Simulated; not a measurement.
The relaxed structure here is a generated cell of GePd: the first start was made by placing the elements on the sites of a structure type, and the end was not matched to a known phase here, so it may be hypothetical.

The end point of a relaxation of GePd. Space group P6/mmm (No. 191), AFLOW prototype AB_hP6_191_f_ad (B35, as in CoSn). Method: r2SCAN (plane waves to 500 eV, PAW, scalar-relativistic).

Space group P6/mmm (No. 191); a = 5.5400 Å, b = 5.5400 Å, c = 3.9967 Å, α = 90.00°, β = 90.00°, γ = 120.00°

```
atom  site  symmetry       x       y       z
----  ----  --------  ------  ------  ------
Pd      3f       mmm  0.0000  0.5000  0.0000
Ge      1a     6/mmm  0.0000  0.0000  0.0000
Ge      2d      -6m2  0.3333  0.6667  0.5000
```

```yaml
volume_per_atom: 17.71 Å³
density: 8.40 g/cm³
band_gap: no gap (metallic)
Density of states at the Fermi level: about 0.59 states/eV/atom (0.05 eV Fermi–Dirac broadening, 10×10×12 k-mesh)
shortest_distances: Ge–Pd 2.56 Å; Pd–Pd 2.77 Å; Ge–Ge 3.20 Å
k-mesh: 10×10×12
```

Band energies at high-symmetry points (eV from the Fermi level; labels of this space group; no spin-orbit coupling), from −5 eV up to 4.6 eV:

```json
[
 {"point": "Γ", "energies": "-4.73 -4.73 -4.01 -4.01 -2.72 -2.72 -2.61 -2.61 -2.57 -2.57 -2.51 -1.82 -1.38 -1.03 0.97 0.97 2.50 3.47 3.47"},
 {"point": "M", "energies": "-4.90 -4.45 -4.29 -4.26 -3.90 -3.85 -3.34 -3.32 -2.76 -2.61 -2.57 -0.35 0.02 1.25 1.26 1.98 2.85 3.00 3.95 4.08 4.50"},
 {"point": "K", "energies": "-4.69 -4.69 -4.60 -3.94 -3.31 -3.31 -3.11 -3.11 -3.02 -2.16 -0.13 0.04 0.04 2.28 2.37 2.37 3.85 3.85 4.10"},
 {"point": "A", "energies": "-4.95 -4.95 -4.95 -4.95 -4.03 -2.95 -2.95 -2.80 -2.80 -2.62 -2.42 -2.42 -2.39 -2.28 -2.28 -1.38 -1.38 -1.03 -0.78 -0.32 -0.12 3.62 3.62"},
 {"point": "L", "energies": "-4.45 -4.22 -4.11 -4.01 -3.65 -3.64 -3.61 -3.32 -2.77 -2.71 -2.57 -2.49 -1.67 -1.53 -0.27 0.51 2.67 3.64"},
 {"point": "H", "energies": "-4.84 -4.84 -4.44 -4.32 -4.32 -3.60 -3.43 -3.43 -2.95 -2.82 -2.82 -2.64 -2.64 -2.10 -1.54 0.49 2.64 2.64 3.05 3.05 3.63"}
]
```

No spin polarisation in the result.

The run could not lose the symmetry of its start, so the end can be a saddle point.

All atoms sit on sites fixed by symmetry, so only the cell could relax.
